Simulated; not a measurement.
**Is this BiSe₄ stable against decomposition?**

Computed with DFT PBE, scalar-relativistic, plane waves, PAW. All cells share a 420 eV cutoff and Γ-centred k meshes spaced at most about 0.3 Å⁻¹ (about 0.25 or finer for metals, 2π included). No spin polarisation.

Energies over the elements count from the elements' standard structures at the same level, with no fitted energy shifts.

Temperature and zero-point effects are left out. No dispersion correction is applied, so the spacing and binding between layers, chains or molecules are poorly described (Bi2Se3 R-3m). These runs have no spin–orbit coupling, which can matter for Bi. In BiSe4 I4/m an odd number of electrons in the primitive cell allows no gap without spin; a larger cell or a magnetic state could open one. The reference form of Se is held partly by dispersion forces, which this level lacks.

The competitors are the elements and 7 reference phases of this chemical system (from databases or known types: Bi2Se, Bi2Se3, Bi3Se4, Bi4Se3, Bi8Se9, BiSe, BiSe2), relaxed at the same level; other known phases may be missing.

The candidate was reached from: HoAu4 type (I4/m).

```cif
data_structure
_symmetry_space_group_name_H-M 'P 1'
_symmetry_Int_Tables_number 1
_cell_length_a 6.6572
_cell_length_b 6.6572
_cell_length_c 6.6572
_cell_angle_alpha 95.899
_cell_angle_beta 95.899
_cell_angle_gamma 142.603
_cell_volume 169.73
loop_
_atom_site_label
_atom_site_type_symbol
_atom_site_fract_x
_atom_site_fract_y
_atom_site_fract_z
_atom_site_occupancy
Bi1 Bi 0.00000 0.00000 0.00000 1
Se1 Se 0.27831 0.18595 0.46426 1
Se2 Se 0.18595 0.72169 0.90764 1
Se3 Se 0.72169 0.81405 0.53574 1
Se4 Se 0.81405 0.27831 0.09236 1
```

Task: Into what would it decompose?

Result: Its formation energy is 0.064 eV/atom. The lowest competing mixture at this composition is this:

| phase | space group | source | share of atoms | ΔE_f (eV/atom) |
| --- | --- | --- | --- | --- |
| Se | - | element | 0.5000 | 0.000 |
| Bi2Se3 | R-3m (No. 166) | Materials Project | 0.5000 | -0.392 |

The mixture lies at -0.196 eV/atom, and the candidate lies 0.26 eV/atom above it. The candidate matches no cell in the subsets of the Crystallography Open Database and the Materials Project at hand. The margin is far too high for a likely synthesis. It holds Se–Se chains (shortest 2.47 Å).
